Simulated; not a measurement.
Li₃Bi:
```
CELL_PARAMETERS angstrom
      0.00000     3.36139     3.36139
      3.36139     0.00000     3.36139
      3.36139     3.36139     0.00000
ATOMIC_POSITIONS crystal
  Li 0.75000 0.75000 0.75000
  Li 0.25000 0.25000 0.25000
  Li 0.50000 0.50000 0.50000
  Bi 0.00000 0.00000 0.00000
```

Relaxed with PBE. Special points in fractions of this cell's reciprocal vectors: Γ (0.000, 0.000, 0.000); X (0.500, 0.000, 0.500); U (0.625, 0.250, 0.625); K (0.375, 0.375, 0.750); L (0.500, 0.500, 0.500); W (0.500, 0.250, 0.750).

List the band energies nearest the valence-band maximum at these points for the unnamed program at the PBE level (PAW).

In eV from the valence-band maximum; about four levels below and three above (degenerate sets whole), none deeper than 8.9 eV; points with the same levels are listed once.

```tsv
k	below	above
Γ	-0.01 -0.01 -0.01	0.93 2.91 2.91 2.91
X	-3.38 -2.16 -2.16	0.37 2.85 6.62 6.62
U	-3.10 -2.95 -1.79	1.16 4.07 5.06
L	-3.84 -0.66 -0.66	1.57 2.13 2.13
W	-2.87 -2.87 -2.50	2.32 3.23 4.79 4.79
```

Space group Fm-3m. The first step of the workflow began from a Materials Project structure, measured or hypothetical; the Crystallography Open Database copy checked does not list it. With Li and Bi taken as one species the cell has the higher symmetry Im-3m, so it may be an ordered model of a mixed-site phase. Its standing as an ambient phase is unchecked. The cell was relaxed with PBE under the symmetry of its start; whether a distortion lowers the energy is not shown. Spin–orbit coupling is left out wherever it is not named.

Potentials: the later of the program's two PAW sets.
